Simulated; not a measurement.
# PaRe, relaxed from a CuAu-type start to space group Pm-3m (read at 0.02 Å)

The computed numbers are results of PBE+U (U_eff = 3 eV on Pa 5f), scalar-relativistic (collinear spin) in a plane-wave PAW code at 420 eV, 8×8×8 k-mesh, Gaussian smearing of 0.05 eV. The datasets are the program's generated set soft_2.

```yaml
crystal:
  lattice:
    - [3.48124, 0.00000, 0.00000]
    - [0.00000, 3.48124, 0.00000]
    - [0.00000, 0.00000, 3.48177]
  atoms:
    - { symbol: Pa, position: [0.00000, 0.00000, 0.00000] }
    - { symbol: Re, position: [0.50000, 0.50000, 0.50000] }
```

This is a trial structure made by placing the elements on a prototype's sites, so it needn't be the stable form.

Magnetic state: non-magnetic, site spin moments none.

The cell is relaxed to zero pressure at this level.

Path: Γ–X–M–Γ–R–X | R–M, with Γ = (0.000, 0.000, 0.000), X = (0.000, 0.500, 0.000), M = (0.500, 0.500, 0.000), R = (0.500, 0.500, 0.500) in reciprocal vectors of the calculation's cell.

Is it a metal or an insulator, and if it has a gap, where are the band edges on this path?

A metal: bands cross the Fermi level.

Bands as a text map, energy in eV from the Fermi level (dashes), each leg drawn with the same width, + spin up, o spin down, # both:
```
  3.71 |    #    ##  ####               #          ##
  3.43 |            ## # ##    #          #          
  3.14 |  ####  ## #    ## #    #        #        #  
  2.86 |##   ######         ####          ##         
  2.57 | ### # ##   #   # ##     #       ###     #   
  2.29 |    ########    ###    ##       ####         
  2.00 |    #     ######   #     ##    ###      #  ##
  1.71 |   ###############     ######################
  1.43 |#########   # ##  #####  ####################
  1.14 | ##     ########### # ### #######   #########
  0.86 |## #        ###############    #           ##
  0.57 |  # #      ####    #          ###        ####
  0.29 |   # #    ###    ##             ##      ##   
  0.00 |------######-#-#-----------#-#----##---#-----
 -0.29 |    #     #    #                 #    #      
 -0.57 |     #   #                 ####     ##       
 -0.86 |###     #   #   # ######  ####### # ##       
 -1.14 |  ########      #  ## #  #     #####  #      
 -1.43 |       ### #     ###   #        ####         
 -1.71 |          #       #     # #            #     
 -2.00 |          #     ##      #                    
 -2.29 |      ##   #     #          #      ##   #    
 -2.57 |     #  ##  ## ##        # # ##      ###     
 -2.86 |              #   #      ##  ###  #     #####
 -3.14 |    #  ##               #  #   #####  #  #   
 -3.43 |      ####                       ###         
 -3.71 |   # ##   ##     #     # ##   #        #  #  
 -4.00 |    #       #  ## ##           ##            
        Γ      X      M      Γ      R      XR       M
```

Spin–orbit coupling, which matters for such heavy elements, is left out. The run wasn't fully tested for a lower electronic state. A U this large suits oxides and halides; in a less ionic compound it may overlocalise the f shell and swell the cell.

Run time: the run behind this (2 atoms in its input, 2 SCF iterations) took 38 s on 2 threads (processor not recorded). The program was a development build.
